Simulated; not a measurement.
# ThIn in the NaTl-type structure

Computed with an electronic-structure code (plane waves, PAW, 420 eV cutoff): PBEsol, scalar-relativistic, no spin polarisation, 8×8×8 k-mesh, Gaussian smearing of 0.05 eV. The datasets are the program's generated set soft_2.

```
Th In
1.0
     0.00000    3.80668    3.80668
     3.80668    0.00000    3.80668
     3.80668    3.80668    0.00000
Th In
2 2
Direct
  0.75000 0.75000 0.75000
  0.50000 0.50000 0.50000
  0.00000 0.00000 0.00000
  0.25000 0.25000 0.25000
```

The start was a prototype's sites filled with these elements. The Crystallography Open Database lists the compound in space group Pbcm, so this is a trial structure.

The cell has space group Fd-3m (read at 0.01 Å). In it the stress is -0.02, -0.02, -0.02, 0.00, 0.00, 0.00 GPa and the largest force component 0.000 eV/Å. Each change below starts from this cell, without further relaxation. Stress is in GPa, positive in compression, in the order xx, yy, zz, yz, xz, xy; energies are counted from the cell above and are free energies with the smearing's entropy, which match forces and stress in a metal.

Q: What happens when atom 3 (In) is moved by 0.12 Å along y?

A: The energy changes by 17.9 meV per cell, and the force on it along the shift is -0.295 eV/Å (−F/u = 2.46 eV/Å²). Stress: 0.16, 0.03, 0.16, 0.00, -0.68, 0.00.
```
atom  Fx (eV/Å)      Fy     Fz
 Th1      0.000   0.294  0.000
 Th2      0.000  -0.026  0.000
 In3      0.000  -0.295  0.000
 In4      0.000   0.027  0.000
```
In a harmonic crystal the energy would rise by −½F·u = ½ × 2.46 × 0.12² eV = 17.7 meV, which matches.

Q: What stress follows from an engineering strain of 3 % in yz, atoms carried along?

A: 0.15, 0.02, 0.02, -0.11, 0.00, 0.00 GPa; the energy changes by 0.9 meV per cell. So small a shear stiffness is near an instability, and in a metal within what the mesh can shift.
```tsv
atom	Fx (eV/Å)	Fy	Fz
Th1	0.063	0.000	0.000
Th2	-0.063	0.000	0.000
In3	-0.115	0.000	0.000
In4	0.115	0.000	0.000
```
The change of the stress over the strain gives a clamped-atom stiffness of about 3.7 GPa for this component.
In a harmonic crystal the energy would rise by V(½Cε² − σ₀ε), with σ₀ the stress of the unstrained cell, = 1.1 meV, close to the run's value; the rest is anharmonic or numerical.

For elements this heavy, spin–orbit coupling would shift levels and gaps; it isn't included here.

Run times: 3 timed runs behind this (PBEsol single point; inputs of 4 atoms) needed 6.1 to 8.9 s of wall time each, on 4 threads (processor not recorded). The program was a development build.
